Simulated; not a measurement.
In r²SCAN+D4 in a plane-wave PAW code, PbSe in the orthorhombic phase (Cmcm; Pb on 4c, Se on 4c) relaxes to a = 4.291 Å, b = 12.104 Å, c = 4.441 Å. Its formation energy from the elements is -0.64 eV/atom, with no fitted shifts.

It is gapped at this level: 1.21 eV (smallest direct gap 1.23 eV). Gap from r²SCAN+D4 with spin–orbit coupling: 0.74 eV. Electrons at the band edge weigh 0.13, 0.15, 0.20 mₑ (principal values). The hole mass is 0.13, 0.13, 2.0 mₑ (principal values).

The workflow started from a Materials Project entry (that database holds measured and hypothetical structures alike); the Crystallography Open Database copy checked does not list it. It is not the phase usual at ambient conditions (space group No. 225). Symmetry was held in the r²SCAN+D4 relaxation; its stability against distortions is not shown here. The references are the lowest solids computed at this level, not always the standard phases. Scalar-relativistic: spin–orbit coupling is off unless named, which matters more the heavier the elements.

Potentials: the later of the program's two PAW sets.
